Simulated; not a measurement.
The slice is one period of a {110} plane through atoms; its size isn't given.

Method: PBEsol (plane waves to 420 eV, PAW, scalar-relativistic). Inside the PAW spheres the values are not all-electron values, and peaks at nuclei hang on which shells count as valence.

```
|9999998877665533333333333333333333556677889999|
|9999888877554433333333333333333333445577888899|
|8888887766554444444444444444444444445566778888|
|7777776655444444445555555555554444444455667777|
|6666555544444444556666666666665544444444555566|
|4444444433334455556677777777665555443333444444|
|3333333333334455667777777777776655443333333333|
|2222222233334455667777777777776655443333222222|
|1111112222334455667777777777776655443322221111|
|1111112222334444556677777777665544443322221111|
|1111111122223344555566666666555544332222111111|
|0000111111223333445555555555554433332211111100|
|0000001111222233334444444444443333222211110000|
|0000000011112222333333333333333322221111000000|
|0000000000111122222233333333222222111100000000|
|0000000000111122222222333322222222111100000000|
|0000000000111122222233333333222222111100000000|
|0000000011112222333333333333333322221111000000|
|0000001111222233334444444444443333222211110000|
|0000111111223333445555555555554433332211111100|
|1111111122223344555566666666555544332222111111|
|1111112222334444556677777777665544443322221111|
|1111112222334455667777777777776655443322221111|
|2222222233334455667777777777776655443333222222|
|3333333333334455667777777777776655443333333333|
|4444444433334455556677777777665555443333444444|
|6666555544444444556666666666665544444444555566|
|7777776655444444445555555555554444444455667777|
|8888887766554444444444444444444444445566778888|
|9999888877554433333333333333333333445577888899|
|9999998877665533333333333333333333556677889999|
|9999998877665533333333333333333333556677889999|
```
Scale: ten equal steps from -1.62 (start of '0') to 1.55 (end of '9'), in the order '0123456789'. Values: log₁₀ of the valence density in e/Å³. The map has 23 points along u (two characters each, u = 0 at the left) and 32 along v (v = 0 in the bottom row). The scale is logarithmic, as a density can span decades between atoms and voids.

```
|xxx@@*-. ...... .-*@@xx|
|xx@@%+:.:-=++=-:.:+%@@x|
|@@@%*-.:=#%%%%#=:.-*%@@|
|@@%*=::=#@@@@@@#=::=*%@|
|**+-:.-#@@@@@@@@#-.:-+*|
|-::..:+%@@xxxx@@%+:..::|
|    .-#@@%xxxx%@@#-.   |
|    :+%@@xxxxxx@@%+:   |
|    :+%@@%xxxx%@@%+:   |
|   .:+#@@@xxxx@@@#+:.  |
|    :=#%@@@@@@@@%#=:   |
|    .-+#%@@@@@@%#+-.   |
|    .:-+*#%%%%#*+-:.   |
|     .::-=++++=-::.    |
|       ..........      |
|                       |
|       ..........      |
|     .::-=++++=-::.    |
|    .:-+*#%%%%#*+-:.   |
|    .-+#%@@@@@@%#+-.   |
|    :=#%@@@@@@@@%#=:   |
|   .:+#@@@xxxx@@@#+:.  |
|    :+%@@%xxxx%@@%+:   |
|    :+%@@xxxxxx@@%+:   |
|    .-#@@%xxxx%@@#-.   |
|-::..:+%@@xxxx@@%+:..::|
|**+-:.-#@@@@@@@@#-.:-+*|
|@@%*=::=#@@@@@@#=::=*%@|
|@@@%*-.:=#%%%%#=:.-*%@@|
|xx@@%+:.:-=++=-:.:+%@@x|
|xxx@@*-. ...... .-*@@xx|
|xxx@@#-.        .-#@@xx|
```
Scale: ten equal steps from 0.01 (start of ' ') to 0.85 (end of '@'), in the order ' .:-=+*#%@'. Values: electron localisation function (ELF). The map has 23 points along u (one character each, u = 0 at the left) and 32 along v (v = 0 in the bottom row). Points within 0.4 Å of a nucleus are blanked (x), as the pseudised field means little there.

Problem. Which relaxed crystal do these maps come from?
(A) HfO₂ (fluorite)
(B) hypothetical Ag₂S (anti-fluorite)
(C) CeO₂ (fluorite)

Solution. A, HfO₂ (fluorite). Atoms on the slice: Hf at (0.00, 0.00); O at (0.50, 0.75); O at (0.50, 0.25)

Ag2S was placed on the fluorite prototype; in this space group it isn't among the measured cells at hand, so it is a hypothetical phase, unless it forms under other conditions; the measured ambient cells at hand have space group No. 14. All were relaxed with their symmetry unable to fall. At this level the bands of Ag2S touch or barely overlap. CeO2 is run without spin polarisation. HfO2 is run without spin polarisation. Spin-orbit coupling is left out. This is a high-temperature form of HfO2.
